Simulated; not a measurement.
A: hypothetical Al2O3 (space group Amm2), a = 2.8227 Å, b = 5.3260 Å, c = 8.3048 Å, α = 90.00°, β = 90.00°, γ = 90.00°
B: CsICl2 (space group R-3m), a = b = 6.2160 Å, c = 12.3299 Å, α = β = 90.00°, γ = 120.00°
C: IrO$_{2}$ (rutile), a = 4.472 Å, b = 4.472 Å, c = 3.154 Å, α = 90.00°, β = 90.00°, γ = 90.00°
D: MgSe (wurtzite), a = 4.220 Å, b = 4.220 Å, c = 6.783 Å, α = 90.00°, β = 90.00°, γ = 120.00°

Scan: energy against volume (even scaling of the relaxed cell, symmetry kept). One method and one kind of scan serve all of them; meshes and ranges differ. Al2O3 was placed on the given prototype; in this space group it isn't among the measured cells at hand, so it is a hypothetical phase, unless it forms under other conditions; the measured ambient cells at hand have space group No. 167. All were relaxed with their symmetry unable to fall. IrO2 is run without spin polarisation and with no Hubbard U. Spin-orbit coupling is left out. The relaxation of Al2O3 began in Cc and ended in this group. This structure of MgSe comes from the Materials Project and wasn't matched to a measured cell, so whether it has been observed is unchecked; the measured ambient cells at hand have space group No. 225.

Order them by bulk modulus at fixed cell shape (fitted) (highest first) at the level PBEsol (plane waves to 420 eV, PAW, scalar-relativistic).

C (306 GPa), A (152 GPa), D (47.5 GPa), B (11.8 GPa)

(A scan under strain: stresses follow from slopes of the energy per volume, elastic moduli from its curvatures.)
